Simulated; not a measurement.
GePt: what a change does to the field gradients

Base: a COD entry, ions relaxed with PBE at fixed cell.

```
CELL_PARAMETERS angstrom
5.73200 0.00000 0.00000
0.00000 3.70100 0.00000
0.00000 0.00000 6.08800
ATOMIC_POSITIONS crystal
Ge 0.81677 0.75000 0.58789
Ge 0.18323 0.25000 0.41211
Ge 0.68323 0.25000 0.08789
Ge 0.31677 0.75000 0.91211
Pt 0.99807 0.75000 0.19023
Pt 0.00193 0.25000 0.80977
Pt 0.50193 0.25000 0.69023
Pt 0.49807 0.75000 0.30977
```

Atom numbers follow the list; atoms alike are taken as one site, whose name carries the number of the first.

Method: Kohn–Sham DFT, PBE, plane waves and PAW, scalar-relativistic, 420 eV cutoff, Γ-centred 8×13×8 k-points, Fermi–Dirac smearing 0.05 eV.

Gradients in 10²¹ V/m²:

```json
{"site": "Ge", "atoms": "1, 2, 3, 4", "V_zz base": "-6.65", "η base": "1.00", "V_zz variant": "-7.04", "η variant": "1.00"}
{"site": "Pt", "atoms": "5, 6, 7, 8", "V_zz base": "4.45", "η base": "0.28", "V_zz variant": "5.06", "η variant": "0.84"}
```

Problem. Which change was made?
A. volume scaled by 0.98, ions relaxed
B. z compressed by 1 %, ions relaxed
C. volume scaled by 1.06, ions relaxed
D. z stretched by 3 %, ions relaxed

Solution. D. The largest change of V_zz is on Pt, from 4.45 to 5.06. In per cent, |V_zz| changes by +6 on Ge, +14 on Pt (all sites that start above 2). On Pt V_xx and V_yy change places (or their axes turn by over 50°), so the two values of η hide a larger change.

With no gap above 0.1 eV, as in a metal, the gradients can converge slowly in k. Spin–orbit coupling is left out, which by the program's warning shifts gradients at and beside heavy atoms such as Pt by some per cent, and by up to a factor of two.
For the base: At this cell the PBE pressure is 7 GPa, so with PBE the cell would grow if it were relaxed.

Run times: 5 timed runs behind this (inputs of 8 atoms) took 2.1 to 3.1 min of wall time each (median 2.5 min), on one thread of Intel Xeon 6975P-C (Granite Rapids). Launch command: `dft run input.yaml --threads 1 --pin off --max-ram 3072MiB --backend cpu --events-out ev --progress --plain --runs-dir out`. The hosts were shared, and the program was a development build.
